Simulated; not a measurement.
With DFT-PBE with PAW potentials, YPd3 in the Cu3Au type structure (Pm-3m) relaxes to a = 4.128 Å. Pd has 12 nearest neighbours from 2.92 Å (cuboctahedral). Against the elements it lies at -0.86 eV/atom, with no fitted shifts.

Electronic character: metallic (no gap).

The workflow started from a Materials Project entry (that database holds measured and hypothetical structures alike); the Crystallography Open Database files this formula in space group No. 221, but the cells were not matched. Its standing as an ambient phase is unchecked. The PBE relaxation kept the symmetry of its start; whether a distortion lowers the energy is not shown. The run is not spin-polarised. The references are the lowest solids computed at this level, not always the standard phases. Scalar-relativistic: spin–orbit coupling is off unless named, which matters more the heavier the elements.

Potentials: the later of the program's two PAW sets.
